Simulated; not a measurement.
AlN:
```xyz
2
Lattice="0.0000 2.0226 2.0226 2.0226 0.0000 2.0226 2.0226 2.0226 0.0000" Properties=species:S:1:pos:R:3 pbc="T T T"
Al     2.0226     2.0226     2.0226
N      0.0000     0.0000     0.0000
```

Tensor components refer to the Cartesian frame of this cell.

Question: Give the high-frequency dielectric tensor and the Born effective charge tensors of the independent atoms from DFPT, PBEsol in a plane-wave PAW code.

Answer: 
ε∞:
```
5.17  0.00  0.00
0.00  5.17  0.00
0.00  0.00  5.17
```
Z* of atom 1 (Al), rows: field, columns: displacement, in e:
```
2.97  0.00  0.00
0.00  2.97  0.00
0.00  0.00  2.97
```
Z* of atom 2 (N), rows: field, columns: displacement, in e:
```
-2.97   0.00   0.00
 0.00  -2.97   0.00
 0.00   0.00  -2.97
```

Space group Fm-3m (rock salt). This is a known high-pressure phase of the composition, computed here at zero pressure and temperature. The cell was relaxed with PBEsol under the symmetry of its start; phonons on a q-mesh show no instability.

Potentials: the later of the program's two PAW sets.
